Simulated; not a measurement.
Question: AlN (rock salt, Fm-3m) is relaxed with r²SCAN in a plane-wave PAW code. What lattice parameters of the conventional cell result?

Answer: a = 4.037 Å.

Question: Is it a metal or does it have a gap at this level?

Answer: A gap of 5.52 eV, indirect.

This is a known high-pressure phase of the composition, computed here at zero pressure and temperature. The r²SCAN relaxation kept the symmetry of its start; whether a distortion lowers the energy is not shown. The volume moved by -17 % from the start of the relaxation.

Potentials: the earlier of the program's two PAW sets.
